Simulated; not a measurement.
MnO2 in space group Fd-3m (No. 227; Mn on 16d, O on 32e) at seven volumes, r²SCAN in a plane-wave PAW code, atoms relaxed at each in a fixed cubic cell. One row is withheld.

```json
[
 {"V (Å³/atom)": "9.826", "P (GPa)": "13.18", "gap on the k-mesh (eV)": "1.15"},
 {"V (Å³/atom)": "10.149", "P (GPa)": "?", "gap on the k-mesh (eV)": "?"},
 {"V (Å³/atom)": "10.473", "P (GPa)": "3.82", "gap on the k-mesh (eV)": "1.36"},
 {"V (Å³/atom)": "10.797", "P (GPa)": "0.01", "gap on the k-mesh (eV)": "1.45"},
 {"V (Å³/atom)": "11.121", "P (GPa)": "-3.33", "gap on the k-mesh (eV)": "1.53"},
 {"V (Å³/atom)": "11.445", "P (GPa)": "-6.24", "gap on the k-mesh (eV)": "1.59"},
 {"V (Å³/atom)": "11.769", "P (GPa)": "-8.77", "gap on the k-mesh (eV)": "1.64"}
]
```

Task: Fit the shown pressures and predict the withheld one.

Result: P = (3/2)B₀(x^(7/2) − x^(5/2))[1 + (3/4)(B′ − 4)(x − 1)] with x = (V₀/V)^(2/3). Least squares on the six rows gives V₀ = 10.797 Å³/atom, B₀ = 119 GPa, B′ = 3.51. At V = 10.149, x = 1.0421 and P = 8.21 GPa. The run itself gave 8.19 GPa.

Task: Do the same for the gap.

Result: A parabola in y = ln(V/V₀) gives E_g = 1.45 + (2.7)y + (-5)y² eV; at y = -0.0619 that is 1.26 eV. The run gave 1.26 eV.

The first step of the workflow began from a Materials Project structure, measured or hypothetical; the Crystallography Open Database copy checked does not list it. It is not the phase usual at ambient conditions (space group No. 136). The cell was relaxed with r²SCAN under the symmetry of its start; whether a distortion lowers the energy is not shown. Magnetic state: ferromagnetic, chosen from 2 collinear starts compared on coarse meshes (ties went to the first, and starts can fall back to one state), not a proven ground state. Other orbital occupations within this spin state were not tried. No Hubbard U is applied.

Potentials: the later of the program's two PAW sets.
